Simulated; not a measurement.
Given:

Relaxed PbS (rock salt):

```xyz
4
Lattice="0.0000 6.0092 6.0092 3.0046 3.0046 6.0092 3.0046 3.0046 0.0000" Properties=species:S:1:pos:R:3 pbc="T T T"
Pb     0.0000     0.0000     0.0000
Pb     3.0046     6.0092     9.0138
S      3.0046     9.0138     9.0138
S      3.0046     6.0092     6.0092
```

The atoms are displaced by Q × the pattern below (from a DFPT mode at X = (0.5, 0.5, 0.0), largest move 1; Q in Å), at fixed cell. It is one choice among 2 degenerate patterns. (q is in reciprocal vectors of the primitive cell; the cell shown is doubled to hold the pattern.)

```csv
atom,x,y,z
Pb1,0.000,-0.014,0.000
Pb2,0.000,0.014,0.000
S3,0.000,1.000,0.000
S4,0.000,-1.000,0.000
```

Level of theory: PBE (plane waves to 420 eV, PAW, scalar-relativistic). k mesh 10×10×10 (Γ-centred), Fermi-Dirac smearing 0.05 eV. The energy includes the smearing's −TS. PbS was relaxed with its symmetry unable to fall. Spin-orbit coupling is left out, though Pb is heavy. The relaxation of PbS began in P3_121 and ended in this group. The zero of ΔE is the undisplaced structure.

The scan covers Q from -0.100 to 0.100 Å in 13 points.

Problem. Is this a single well or a double well?

Solution. A single well with its minimum at or next to zero displacement.

Problem. Which space group does the distorted structure have?

Solution. Cmcm (No. 63), lowered from Fm-3m.

Problem. What is the energy change at Q = 0.100 Å?

Solution. 8.8 meV/cell.

Problem. What harmonic wavenumber does the curvature at Q = 0 give?

Solution. 84 cm⁻¹.

(A displaced cell: forces are minus the slopes of the energy, force constants its curvatures, and phonons follow from these.)
